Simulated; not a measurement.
Values for one crystal, relaxed and computed with PBE (plane waves, PAW); other levels are named.

- Volume per atom: 13.60 Å³
- Band gap: 1.89 eV (indirect)
- Hole effective mass: 1.1, 1.4, 2.1 mₑ (principal values)
- Bulk modulus (Birch–Murnaghan fit): 174 GPa
- Conduction-band minimum: at L (4 equivalent valleys)
- Electron effective mass: 1.4, 11, 11 mₑ (principal values)
- Valence-band maximum: on the K–Γ line, 29 % of the way from K

Task: Which of these materials gives this?
A. BaO, rock salt
B. SnO2, CdI2 type
C. CeO2, fluorite
D. ZrO2, fluorite

Result: C, CeO2, fluorite

Space group Fm-3m (fluorite). Symmetry was held in the PBE relaxation. The workflow began spin-polarised and lost its moments. The 4f shell is in the valence. No Hubbard U is applied. Spin–orbit coupling is left out wherever it is not named.

Potentials: the later of the program's two PAW sets.
